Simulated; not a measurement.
From formation energies to a reaction energy: InGa3As2

Level of theory: DFT PBE, scalar-relativistic, plane waves, PAW. All cells share a 420 eV cutoff and Γ-centred k meshes spaced at most about 0.3 Å⁻¹ (about 0.25 or finer for metals, 2π included). No spin polarisation.

The zero of energy is the elements' standard structures at the same level; no fitted shifts are applied.

Temperature and zero-point effects are left out. The reference form of As is held partly by dispersion forces, which this level lacks.

A trial structure of InGa3As2 (reached from: Eu2Al3Ga type (R-3m); relaxed: space group R-3m (No. 166), a = 5.233 Å, c = 17.467 Å) has a formation energy of 0.250 eV/atom. At its composition the lowest mixture among the elements and 9 reference phases computed alike (others may be missing) consists of these:

| phase | source | ΔE_f (eV/atom) |
| --- | --- | --- |
| In (solid) | element | -0.002 |
| Ga (solid) | element | -0.001 |
| GaAs (F-43m) | COD | -0.352 |

The lowest database cells of In (-0.002) and Ga (-0.001) lie slightly below the reference, hence the non-zero entries.

Q: Write the balanced decomposition and find its energy per atom, per formula unit and per mole of formula units.

A: Balancing In, Ga and As gives InGa3As2 → In + Ga + 2 GaAs. The left side holds 6 atoms, and the products take 1/6 (In), 1/6 (Ga) and 4/6 (GaAs) of them. The mixture therefore lies at 1/6 × (-0.002) + 1/6 × (-0.001) + 4/6 × (-0.352) = -0.235 eV/atom. The reaction energy is -0.235 − (0.250) = -0.485 eV/atom. Times 6 atoms that is -2.910 eV per InGa3As2, and times 96.485 it is -281 kJ per mole of InGa3As2. Decomposition is downhill, so the trial structure is unstable against this mixture.
